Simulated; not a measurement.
The relaxed structure here is a generated cell of Be: the first start was made by placing the elements on the sites of a structure type, and the end was not matched to a known phase here, so it may be hypothetical. Known forms of Be include space group No. 194.

A relaxed structure of Be. Level of theory: PBE (plane waves to 420 eV, PAW, scalar-relativistic).

```cif
data_Be
_chemical_formula_sum 'Be1'
_space_group_name_H-M_alt 'P 1'
_space_group_IT_number 1
_cell_length_a 2.16508
_cell_length_b 2.16508
_cell_length_c 2.16508
_cell_angle_alpha 109.471
_cell_angle_beta 109.471
_cell_angle_gamma 109.471
loop_
_space_group_symop_operation_xyz
  'x, y, z'
loop_
_atom_site_label
_atom_site_type_symbol
_atom_site_fract_x
_atom_site_fract_y
_atom_site_fract_z
_atom_site_occupancy
Be1 Be 0.00000 0.00000 0.00000 1
```

### Question
Determine the symmetry and give the standard cell with its independent sites.

### Answer
Space group Im-3m (No. 229); a = b = c = 2.500 Å, α = β = γ = 90.00°

```json
[
 {"atom": "Be", "site": "2a", "symmetry": "m-3m", "x": "0.0000", "y": "0.0000", "z": "0.0000"}
]
```

This is the bcc (W type).

### Question
Give the shortest distances between elements (the closest pairs, up to four, under 3.6 Å).

### Answer
Be–Be 2.17 Å.

The volume per atom comes out as 7.81 Å³.

No spin polarisation in the result.

The run could not lose the symmetry of its start: the end is stationary, and may be a saddle point rather than a minimum.
